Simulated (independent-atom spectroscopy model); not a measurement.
Angle-resolved photoemission from 0.53 nm CdTe on MgO

Simulated: angle-resolved photoelectron peak ratio of a uniform film on a substrate, with effective attenuation lengths from TPP-2M inelastic mean free paths (nominal band gaps) corrected for elastic scattering by the single-scattering albedo, Dirac-Hartree-Slater cross sections, magic-angle geometry in the dipole approximation. Angles are from the surface normal. Film CdTe (5.83 g/cm³) on MgO (3.58 g/cm³), photon energy 1486.7 eV, peaks Te 3d5/2 (film) and Mg 1s (substrate).

Attenuation lengths: 1.53 nm for the film peak in the film, 0.521 nm for the substrate peak in the film and 0.545 nm in the substrate.

The ratio is R = R∞·[1 − exp(−d/(L_f cos θ))]/exp(−d/(L_s cos θ)), with L_f and L_s the first two lengths and R∞ = 1.188 the ratio of the bulk signals, which holds the third.

| emission angle (°) | film/substrate ratio |
| --- | --- |
| 0 | 0.963 |
| 10 | 0.991 |
| 20 | 1.08 |
| 30 | 1.27 |
| 40 | 1.63 |
| 45 | 1.94 |
| 50 | 2.41 |
| 55 | 3.18 |
